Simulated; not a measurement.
Input:

ZnCu:
```
ZnCu
1.0
    0.00000     2.91036     2.91036
    2.91036     0.00000     2.91036
    2.91036     2.91036     0.00000
Cu Zn
2 2
Direct
  0.00000   0.00000   0.00000
  0.25000   0.25000   0.25000
  0.50000   0.50000   0.50000
  0.75000   0.75000   0.75000
```

This is the PBEsol-relaxed structure.

Question: All from the unnamed program at the PBEsol level (PAW), unless another level is named. Estimate the bulk modulus (Birch–Murnaghan fit).

Answer: 135 GPa.

Question: What about the highest zone-centre frequency?

Answer: 6.40 THz.

Space group Fd-3m. The start of the workflow was typed in or built on a structure type; neither database checked (COD, Materials Project) lists it. It is not the phase usual at ambient conditions (space group No. 221). The PBEsol relaxation kept the symmetry of its start; of distortions, only those at the zone centre were tested. The run is not spin-polarised. As this level gives no gap, phonon frequencies hold no LO–TO term and depend on the k-mesh and smearing (Fermi–Dirac, 0.1 eV here).

Potentials: the earlier of the program's two PAW sets. The files were generated under PBE; for other functionals the program regenerates the frozen cores, and for LDA and PBEsol the local potential too.
